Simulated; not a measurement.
**Sc2Al and its competing phases**

These are results of DFT PBE, scalar-relativistic, plane waves, PAW, not measurements. All cells share a 420 eV cutoff and Γ-centred k meshes spaced at most about 0.3 Å⁻¹ (about 0.25 or finer for metals, 2π included). No spin polarisation.

The zero of energy is the elements' standard structures at the same level; no fitted shifts are applied.

Temperature and zero-point effects are left out.

The competitors are the elements and 5 reference phases of this chemical system (from databases or known types: Sc2Al, Sc3Al, ScAl, ScAl2, ScAl3), relaxed at the same level; other known phases may be missing.

The candidate was reached from: random cell.

```
CELL_PARAMETERS angstrom
3.05985 0.00000 0.00000
0.00000 3.05985 0.00000
0.00000 0.00000 7.16367
ATOMIC_POSITIONS crystal
Sc 0.50000 0.50000 0.77572
Sc 0.50000 0.50000 0.22429
Al 0.00000 0.00000 0.50000
```

Q: Is it stable, and against what?

A: Not the lowest form: another structure of the same formula lies lower. Its formation energy is -0.109 eV/atom. The lowest competing phase at this composition is this:

```json
{"phase": "Sc2Al", "space group": "P6_3/mmc (No. 194)", "source": "Materials Project", "share of atoms": "1.0000", "ΔE_f (eV/atom)": "-0.350"}
```

The candidate lies 0.24 eV/atom above this phase. The candidate matches no cell in the subsets of the Crystallography Open Database and the Materials Project at hand. A phase this far over the hull is unlikely to be made.
